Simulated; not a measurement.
Mg$_{2}$SiNi$_{3}$:
```yaml
crystal:
  lattice:
    - [2.47384, 1.42827, 3.65882]
    - [-2.47384, 1.42827, 3.65882]
    - [0.00000, -2.85655, 3.65882]
  atoms:
    - { symbol: Mg, position: [0.12539, 0.12539, 0.12539] }
    - { symbol: Mg, position: [0.87461, 0.87461, 0.87461] }
    - { symbol: Si, position: [0.50000, 0.50000, 0.50000] }
    - { symbol: Ni, position: [0.50000, 0.50000, 0.00000] }
    - { symbol: Ni, position: [0.00000, 0.50000, 0.50000] }
    - { symbol: Ni, position: [0.50000, 0.00000, 0.50000] }
```

Relaxed with r²SCAN. Special points in fractions of this cell's reciprocal vectors: Γ (0.000, 0.000, 0.000); T (0.500, 0.500, 0.500); H2 (0.732, 0.268, 0.500); H0 (0.500, -0.268, 0.268); L (0.500, 0.000, 0.000); S0 (0.384, -0.384, 0.000); S2 (0.616, 0.000, 0.384); F (0.500, 0.000, 0.500).

### Question
List the band energies nearest the Fermi level at these points for plane-wave PAW r²SCAN.

### Answer
In eV from the Fermi level; about four levels below and three above (degenerate sets whole), none deeper than 8.9 eV; points with the same levels are listed once.

| k | below | above |
|---|---|---|
| Γ | -1.07 -1.07 -1.07 -0.92 -0.92 | 0.07 0.90 2.44 |
| T | -0.91 -0.91 -0.78 -0.78 | 0.07 1.56 1.56 |
| H2 | -1.28 -1.21 -0.86 -0.61 | 1.40 1.75 3.14 |
| L | -1.07 -0.90 -0.40 -0.33 | 0.70 1.29 2.06 |
| S0 | -1.19 -0.81 -0.47 -0.08 | 1.69 4.20 4.69 |
| F | -1.13 -1.12 -0.90 -0.59 -0.06 | 0.60 5.99 6.02 |

Space group R-3m. The workflow started from a Materials Project entry (that database holds measured and hypothetical structures alike); the Crystallography Open Database copy checked does not list it. Its standing as an ambient phase is unchecked. The cell was relaxed with r²SCAN under the symmetry of its start; whether a distortion lowers the energy is not shown. The run is not spin-polarised.

Potentials: the later of the program's two PAW sets.
